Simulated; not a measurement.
Data:

Relaxed ZrS$_{2}$ (CdI2 type):

```yaml
crystal:
  lattice:
    - [3.63482, 0.00000, 0.00000]
    - [-1.81741, 3.14785, 0.00000]
    - [0.00000, 0.00000, 5.71966]
  atoms:
    - { symbol: Zr, position: [0.00000, 0.00000, 0.00000] }
    - { symbol: S, position: [0.33333, 0.66667, 0.25534] }
    - { symbol: S, position: [0.66667, 0.33333, 0.74466] }
```

In this cell atom 3 (S, nearest neighbour Zr at 2.557 Å; its periodic images, 3.6 Å or more away, move with it) is moved by s along Cartesian z, unit vector (0.000, 0.000, 1.000); all other atoms and the cell stay fixed.

Computed with PBE-D3(BJ) (plane waves to 420 eV, PAW, scalar-relativistic). k mesh 8×8×5 (Γ-centred), Fermi-Dirac smearing 0.05 eV. The energy includes the smearing's −TS. As the smearing reaches across the gap at some points, energies and forces of such displacements shift with the k mesh and the smearing. ZrS2 is run without spin polarisation. ZrS2 was relaxed with its symmetry unable to fall. ΔE is measured from the undisplaced structure.

The scan covers s from -0.770 to 0.770 Å in 11 points.

**Question.** Is the energy the same for displacements of ±0.770 Å, and if not, which side lies higher?

**Answer.** Not even: the positive side lies higher at ±0.770 Å. With its periodic images moving along, the atom's site symmetry in this cell is 3m..

**Question.** What force acts on the atom along the line at s = -0.770 Å?

**Answer.** 4.54 eV/Å.

**Question.** What is the force constant k = d²E/ds² of this move at s = 0?

**Answer.** 9.71 eV/Å².

(For displaced atoms, the force is minus the slope of the energy, and its curvature is a force constant, which sets phonon frequencies.)
